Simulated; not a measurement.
B:
```
CELL_PARAMETERS angstrom
     -2.31632     2.31632     2.31632
      2.31632    -2.31632     2.31632
      2.31632     2.31632    -2.31632
ATOMIC_POSITIONS crystal
  B  0.00000 0.25000 0.50000
  B  0.25000 0.50000 0.00000
  B  0.50000 0.00000 0.25000
  B  0.25000 0.25000 0.25000
```

Relaxed with PBEsol. Special points in fractions of this cell's reciprocal vectors: Γ (0.000, 0.000, 0.000); H (0.500, -0.500, 0.500); N (0.000, 0.000, 0.500); P (0.250, 0.250, 0.250).

Problem. List the band energies nearest the valence-band maximum at these points for PBEsol in a plane-wave PAW code.

Solution. In eV from the valence-band maximum; about four levels below and three above (degenerate sets whole), none deeper than 8.9 eV; points with the same levels are listed once.

| k | below | above |
|---|---|---|
| Γ | -3.02 -3.02 -3.02 -1.68 -1.68 | 1.43 1.43 1.43 |
| H | -7.09 -7.09 -7.09 -2.56 -2.56 -2.56 | 4.60 4.92 4.92 4.92 |
| N | -4.23 -2.29 -2.23 -1.40 | 2.83 3.99 4.08 |
| P | -4.63 -4.63 -0.13 -0.13 | 3.37 3.37 4.89 4.89 |

Space group I4_132. The start of the workflow was typed in or built on a structure type; neither database checked (COD, Materials Project) lists it. It is not the phase usual at ambient conditions (space group No. 166). Symmetry was held in the PBEsol relaxation; phonons on a q-mesh show weakly imaginary modes.

Potentials: the earlier of the program's two PAW sets. The files were generated under PBE; for other functionals the program regenerates the frozen cores, and for LDA and PBEsol the local potential too.
